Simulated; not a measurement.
Input, command and steps of a relaxation.

```yaml
crystal:
  lattice:
    - [1.6501106659, 0.9526918372, 4.9837563306]
    - [-1.6501106659, 0.9526918372, 4.9837563306]
    - [0.0, -1.9053836743, 4.9837563306]
  atoms:
    - { symbol: In, position: [0.0, 0.0, 0.0] }
    - { symbol: F, position: [0.75, 0.75, 0.75] }
    - { symbol: F, position: [0.25, 0.25, 0.25] }
basis:
  ecutwfc: 420
kpoints:
  mp_grid: { grid: [6, 6, 6] }
hamiltonian:
  xc: pbe
scf:
  occupations: { method: gaussian, width: 0.1 }
  lower_state_search: "off"
output:
  forces: true
  stress: true
  eigenvalues: true
relax:
  adjacent_minimum: "off"
  f_tol: 0.04
  max_steps: 70
  cell: { stress_tol: 0.4 }
```

```bash
dft run input.yaml --threads 1 --pin off --max-ram 2560MiB --backend cpu --events-out ev --progress --plain --runs-dir out
```

The calculation used DFT PBE, scalar-relativistic, plane waves, PAW.

Of 10 frames 10 are shown, positions in Å and forces in eV/Å; the SCF threshold varies from step to step. Steps run on the plane waves of an earlier cell, with a Pulay correction in the pressure. The basis is chosen afresh for the last frame, the zero of the energies, and at times for earlier ones too; energy and pressure step there, also at an unchanged geometry. Here that happened at steps 7 (-26 meV/atom, 2.1 GPa), 10 (-2 meV/atom, 0.2 GPa); the frames before carry an error of that size.

```xyz
3
Lattice="1.6501 0.9527 4.9838 -1.6501 0.9527 4.9838 0.0000 -1.9054 4.9838" Properties=species:S:1:pos:R:3:forces:R:3 pbc="T T T" step=1 free_energy_over_end_meV_per_atom=131.18 pressure_GPa=9.46
In    0.0000    0.0000    0.0000    0.0000    0.0000    0.0000
F     0.0000    0.0000   11.2135    0.0000    0.0000    0.2929
F     0.0000    0.0000    3.7378    0.0000    0.0000   -0.2929
3
Lattice="1.7305 0.9991 4.9943 -1.7305 0.9991 4.9943 0.0000 -1.9982 4.9943" Properties=species:S:1:pos:R:3:forces:R:3 pbc="T T T" step=2 free_energy_over_end_meV_per_atom=64.17 pressure_GPa=1.41
In    0.0000    0.0000    0.0000    0.0000    0.0000    0.0000
F     0.0000    0.0000   11.1883    0.0000    0.0000   -0.1949
F     0.0000    0.0000    3.7947    0.0000    0.0000    0.1949
3
Lattice="1.8057 1.0425 4.8800 -1.8057 1.0425 4.8800 0.0000 -2.0851 4.8800" Properties=species:S:1:pos:R:3:forces:R:3 pbc="T T T" step=3 free_energy_over_end_meV_per_atom=46.23 pressure_GPa=-1.81
In    0.0000    0.0000    0.0000    0.0000    0.0000    0.0000
F     0.0000    0.0000   10.8305    0.0000    0.0000   -0.1034
F     0.0000    0.0000    3.8093    0.0000    0.0000    0.1034
3
Lattice="1.7991 1.0387 4.7836 -1.7991 1.0387 4.7836 0.0000 -2.0774 4.7836" Properties=species:S:1:pos:R:3:forces:R:3 pbc="T T T" step=4 free_energy_over_end_meV_per_atom=41.54 pressure_GPa=-0.60
In    0.0000    0.0000    0.0000    0.0000    0.0000    0.0000
F     0.0000    0.0000   10.6341    0.0000    0.0000   -0.0416
F     0.0000    0.0000    3.7166    0.0000    0.0000    0.0416
3
Lattice="1.8034 1.0412 4.6030 -1.8034 1.0412 4.6030 0.0000 -2.0824 4.6030" Properties=species:S:1:pos:R:3:forces:R:3 pbc="T T T" step=5 free_energy_over_end_meV_per_atom=37.81 pressure_GPa=0.21
In    0.0000    0.0000    0.0000    0.0000    0.0000    0.0000
F     0.0000    0.0000   10.2525    0.0000    0.0000    0.0180
F     0.0000    0.0000    3.5566    0.0000    0.0000   -0.0180
3
Lattice="1.8075 1.0435 4.5413 -1.8075 1.0435 4.5413 0.0000 -2.0871 4.5413" Properties=species:S:1:pos:R:3:forces:R:3 pbc="T T T" step=6 free_energy_over_end_meV_per_atom=37.11 pressure_GPa=0.12
In    0.0000    0.0000    0.0000    0.0000    0.0000    0.0000
F     0.0000    0.0000   10.1236    0.0000    0.0000    0.0117
F     0.0000    0.0000    3.5003    0.0000    0.0000   -0.0117
3
Lattice="1.8075 1.0435 4.5413 -1.8075 1.0435 4.5413 0.0000 -2.0871 4.5413" Properties=species:S:1:pos:R:3:forces:R:3 pbc="T T T" step=7 free_energy_over_end_meV_per_atom=11.59 pressure_GPa=2.19
In    0.0000    0.0000    0.0000    0.0000    0.0000    0.0000
F     0.0000    0.0000   10.1236    0.0000    0.0000    0.0106
F     0.0000    0.0000    3.5003    0.0000    0.0000   -0.0106
3
Lattice="1.8459 1.0658 4.3768 -1.8459 1.0658 4.3768 0.0000 -2.1315 4.3768" Properties=species:S:1:pos:R:3:forces:R:3 pbc="T T T" step=8 free_energy_over_end_meV_per_atom=4.36 pressure_GPa=1.72
In    0.0000    0.0000    0.0000    0.0000    0.0000    0.0000
F     0.0000    0.0000    9.7108    0.0000    0.0000    0.1369
F     0.0000    0.0000    3.4195    0.0000    0.0000   -0.1369
3
Lattice="1.8650 1.0768 4.3268 -1.8650 1.0768 4.3268 0.0000 -2.1535 4.3268" Properties=species:S:1:pos:R:3:forces:R:3 pbc="T T T" step=9 free_energy_over_end_meV_per_atom=2.48 pressure_GPa=-0.10
In    0.0000    0.0000    0.0000    0.0000    0.0000    0.0000
F     0.0000    0.0000    9.6153    0.0000    0.0000    0.0008
F     0.0000    0.0000    3.3650    0.0000    0.0000   -0.0008
3
Lattice="1.8650 1.0768 4.3268 -1.8650 1.0768 4.3268 0.0000 -2.1535 4.3268" Properties=species:S:1:pos:R:3:forces:R:3 pbc="T T T" step=10 free_energy_over_end_meV_per_atom=0.00 pressure_GPa=0.05
In    0.0000    0.0000    0.0000    0.0000    0.0000    0.0000
F     0.0000    0.0000    9.6153    0.0000    0.0000   -0.0001
F     0.0000    0.0000    3.3650    0.0000    0.0000    0.0001
```

The start puts this composition into another compound's structure type, which needn't suit it. At the end the space group is R-3m (tolerance 0.05 Å).

It took 31 s on 1 thread of Intel(R) Xeon(R) Platinum 8259CL CPU @ 2.50GHz (Skylake/Cascade Lake), on a shared host, peak memory 0.41 GiB.

The k mesh is coarse. The cell holds layers, and where no dispersion correction was added their binding is poorly described. The cell has an odd number of electrons and was run without spin polarisation, which forces a half-filled band: energy, forces and stress belong to that artificial state.